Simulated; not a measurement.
Q: Each is relaxed and computed with plane-wave PAW r²SCAN. Which is the only metal?
A) WS2, P6_3/mmc (W on 2c, S on 4f)
B) BAs, P6_222 (B on 3d, As on 3c)
C) ReB2, P6_3/mmc (Re on 2c, B on 4f)
D) BN, P4_2/mnm (B on 4f, N on 4g)

A: C, ReB2, P6_3/mmc (Re on 2c, B on 4f). ReB2: metal; BN: gap 5.31 eV (indirect); BAs: gap 0.67 eV (indirect); WS2: gap 1.37 eV (indirect). Typed or built starts, not in the databases checked: BAs, P6_222 (B on 3d, As on 3c). Not the usual ambient phase: BN, P4_2/mnm (B on 4f, N on 4g); BAs, P6_222 (B on 3d, As on 3c). Standing as an ambient phase not checked: ReB2, P6_3/mmc (Re on 2c, B on 4f). Weakly bound layers, chains or molecules computed without a dispersion correction, so cells and soft constants are ill determined: WS2, P6_3/mmc (W on 2c, S on 4f). All cells were relaxed under the symmetry of their starts (and spin orders); stability against distortions was not tested throughout. Rows with no word on spin ran without spin polarisation. Spin–orbit coupling is left out wherever it is not named.

Potentials: the later of the program's two PAW sets.
